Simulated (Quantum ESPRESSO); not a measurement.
**Quadrupole interaction in Rb₂ZrF₆**

```xyz
9
Lattice="6.1105 0.0000 0.0000 -3.0552 5.2918 0.0000 0.0000 0.0000 4.7629" Properties=species:S:1:pos:R:3 pbc="T T T"
Rb     0.0000     3.5279     3.3170
Rb     3.0552     1.7639     1.4458
Zr     0.0000     0.0000     0.0000
F      4.6469     0.8450     3.6604
F     -1.5917     4.4468     1.1024
F      3.0552     3.6018     3.6604
F      0.0000     1.6900     1.1024
F      1.4636     0.8450     3.6604
F      1.5917     4.4468     1.1024
```
The cell comes from the Materials Project (a computed structure). It is Rb2ZrF6 in P-3m1; whether this form has been observed was not checked. Stability against distortions was not tested. The run has no spin polarisation.

Convention: |Vzz| is the largest principal value, η_Q = (Vxx − Vyy)/Vzz, |C_Q| = |eQVzz/h|. Cores are frozen. Against all-electron runs on small test molecules, this scheme's |Vzz| missed by −6 to +4 % (−29 % in KF) on F. Rb, Zr had no test against all-electron runs. The structure is static (0 K, no zero-point motion).

Quadrupole moments taken as inputs (sizes, barn, from the tables of PySCF and pymatgen): ⁸⁵Rb 0.276, ⁹¹Zr 0.176.

What do the calculations give at each independent site (field gradients by PBE PAW (JTH datasets; density from pw.x of a modified build of Quantum ESPRESSO, gradients reconstructed from it by a script), 22.5 Ha, k-mesh 4×4×5 through Γ)?


```tsv
site	site symmetry	Vzz (a.u.)	η_Q	∣C_Q∣ (MHz)
Rb (atoms 1, 2)	3m	-0.157	0.00	10.2 (⁸⁵Rb)
Zr (atom 3)	-3m	0.474	0.00	19.6 (⁹¹Zr)
F (atoms 4, 5, 6, 7, 8, 9)	m	0.207	0.42	–
```
